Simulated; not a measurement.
# BiSb3O and its competing phases

Method: DFT PBE, scalar-relativistic, plane waves, PAW. All cells share a 420 eV cutoff and Γ-centred k meshes spaced at most about 0.3 Å⁻¹ (about 0.25 or finer for metals, 2π included). No spin polarisation.

Formation energies are uncorrected and refer to the elements' standard structures at the same level (O₂ as a molecule).

These are static total energies at zero pressure. Weakly bound directions are ill-defined at this level, which has no dispersion term (Sb2O3 Pccn). These runs have no spin–orbit coupling, which can matter for Bi and Sb.

The competitors are the elements and 16 reference phases of this chemical system (from databases or known types, among them Bi13O20, Bi2O3, Bi2O5, Bi3O2, Bi3Sb, Bi3SbO7, Bi4O7, BiO2), relaxed at the same level; other known phases may be missing.

The candidate was reached from: random cell.

```
CELL_PARAMETERS angstrom
6.49585 0.00000 0.00000
-3.24793 5.62557 0.00000
0.00000 0.00000 4.21833
ATOMIC_POSITIONS crystal
Sb 0.50000 0.00000 0.50000
Sb 0.00000 0.50000 0.50000
Sb 0.50000 0.50000 0.50000
Bi 0.00000 0.00000 0.50000
O 0.00000 0.00000 0.00000
```

Task: Into what would it decompose?

Result: Its formation energy is 0.270 eV/atom. The lowest competing mixture at this composition is this:

```csv
phase,space group,source,share of atoms,ΔE_f (eV/atom)
Sb,-,element,0.2667,-0.0015
BiSb,R3m (No. 160),Materials Project,0.4000,-0.008
Sb2O3,Pccn (No. 56),Materials Project,0.3333,-1.283
```

The lowest database cell of Sb (-0.0015) lies slightly below the reference, hence the non-zero entry.

The mixture lies at -0.431 eV/atom, and the candidate lies 0.70 eV/atom above it. The candidate matches no cell in the subsets of the Crystallography Open Database and the Materials Project at hand. The margin is far too high for a likely synthesis.
